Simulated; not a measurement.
Hypothetical TeO$_{2}$ (fluorite) is sheared across one {100} plane: the third cell vector gains the shift, so faults repeat every 8.0 Å. The cut lies between planes 1.33 Å apart; the cell height is held.

```xyz
9
Lattice="3.7645 0.0000 0.0000 0.0000 3.7645 0.0000 1.8822 1.8822 7.9856" Properties=species:S:1:pos:R:3 pbc="T T T"
Te     1.7254     1.7254     7.3202
Te     1.7254     1.7254     1.9964
Te     3.6076     3.6076     4.6583
O      3.6076     1.7254     0.6655
O      1.7254     3.6076     3.3273
O      3.6076     1.7254     5.9892
O      1.7254     3.6076     0.6655
O      3.6076     1.7254     3.3273
O      1.7254     3.6076     5.9892
```

In-plane vectors a = (3.764, 0.000) Å, b = (0.000, 3.764) Å, area 14.17 Å². The shift is x·a + y·b, and the map repeats with period 1 in x and y. The shift is rigid: no atom relaxes. γ = [E(shift) − E(0)] / area.

Calculation: PBEsol (plane waves to 420 eV, PAW, scalar-relativistic). k mesh 8×8×8 (Γ-centred), Fermi-Dirac smearing 0.05 eV. Energies are extrapolated to zero smearing. Points where atoms come too close for the PAW data are left out (x in tables, blank in figures). As the smearing reaches across the gap at some points, the k mesh leaves noise in γ, roughly 0.02 J/m² as judged from a few cases. Faults lie only 8.0 Å apart, and holding the cell height and the atoms raises γ above its relaxed value. Spin-orbit coupling is left out, though Te is heavy. TeO2 was placed on the fluorite prototype; in this space group it isn't among the measured cells at hand, so it is a hypothetical phase, unless it forms under other conditions; the measured ambient cells at hand have space group No. 19 or 61 or 92. TeO2 was relaxed with its symmetry unable to fall. The last digit holds for this mesh only.

Changes of γ (meV/Å²) from the point x = 0.000, y = 0.000 when one coordinate moves alone (two changes are said to add if the coupling is within 5 % of the smaller one, nearly so within 20 %):

```tsv
point	change
x = 0.167, y = 0.000	44.0
x = 0.833, y = 0.000	44.0
x = 0.000, y = 0.167	44.0
x = 0.000, y = 0.833	44.0
```

Task: What is the change at x = 0.833, y = 0.833, where both move, and how far is it from the sum?

Result: The sum of the single changes is 44.0 + (44.0) = 88.0; the calculation gives 53.8, so the coupling contributes -34.2 (over 20 % of the smaller single change, not additive).

(The slope of γ gives the shear force per area between the displaced halves; near zero shift its curvature is an elastic stiffness.)
